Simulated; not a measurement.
CsSnBr₃ (cubic perovskite, Pm-3m) at seven volumes, r²SCAN in a plane-wave PAW code, scaled uniformly. One row is withheld.

| V (Å³/atom) | P (GPa) |
|---|---|
| 35.865 | 2.55 |
| 37.048 | 1.55 |
| 38.230 | 0.71 |
| 39.412 | 0.00 |
| 40.595 | -0.60 |
| 41.777 | -1.11 |
| 42.959 | ? |

Task: Fit the shown pressures and predict the withheld one.

Result: P = (3/2)B₀(x^(7/2) − x^(5/2))[1 + (3/4)(B′ − 4)(x − 1)] with x = (V₀/V)^(2/3). Least squares on the six rows gives V₀ = 39.411 Å³/atom, B₀ = 21.8 GPa, B′ = 4.60. At V = 42.959, x = 0.9442 and P = -1.54 GPa. The run itself gave -1.54 GPa.

The cell was relaxed with r²SCAN under the symmetry of its start; of distortions, only those at the zone centre were tested. Scalar-relativistic: spin–orbit coupling is off unless named, which matters more the heavier the elements.

Potentials: the later of the program's two PAW sets.
